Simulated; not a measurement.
Clean, relaxed (001) surface of K, space group Cmcm (No. 63) (top face towards +c; atoms held fixed, by place in the list: 1, 2):

```xyz
5
Lattice="4.6774 0.0000 0.0000 -2.2216 4.1161 0.0000 0.0000 0.0000 32.3056" Properties=species:S:1:pos:R:3 pbc="T T T"
K     3.4511    0.7317    8.5000
K    -0.9953    3.3845   12.3264
K     3.4511    0.7317   16.1528
K    -0.9953    3.3845   19.9792
K     3.4511    0.7317   23.8056
```

The calculation used DFT PBE, scalar-relativistic, plane waves, PAW. Cutoff 420 eV; k points 7×7×1 on the computed 5-atom cell (Γ-centred); Gaussian smearing, width 0.10 eV; no spin polarisation. A dipole correction removes the field between periodic images along c.

The adsorption energy is E(slab + adsorbate) − E(slab) − E(free adsorbate, spin-polarised where open-shell). With the adsorbate the cell is lengthened along c to keep the vacuum.

Task: Al (atom) is put on the top face (one adsorbate per 19.3 Å²) at each of these sites and relaxed. Order them from strongest to weakest binding.
A. hollow (K-K-K) at (0.16, 0.84)
B. bridge (K-K) at (0.32, 0.18)
C. top (K) at (0.82, 0.18)

Result: A (-1.39 eV), B (-1.31 eV), C (-1.06 eV).

Each end is the local minimum or symmetric point that its start leads to. This isn't the usual crystal structure of K.

The adsorbed runs have no spin polarisation, so weakly bound open-shell ends lie too high.

Wall times, where recorded: PBE cell relaxation (2 atoms), 72 s on 2 threads; PBE relaxation (4 runs, 5 to 6 atoms), 51 s to 5.6 min each on one thread; PBE single point, 9.5 min on 4 threads. The processor wasn't recorded. This isn't a like-for-like benchmark. The program was a development build.
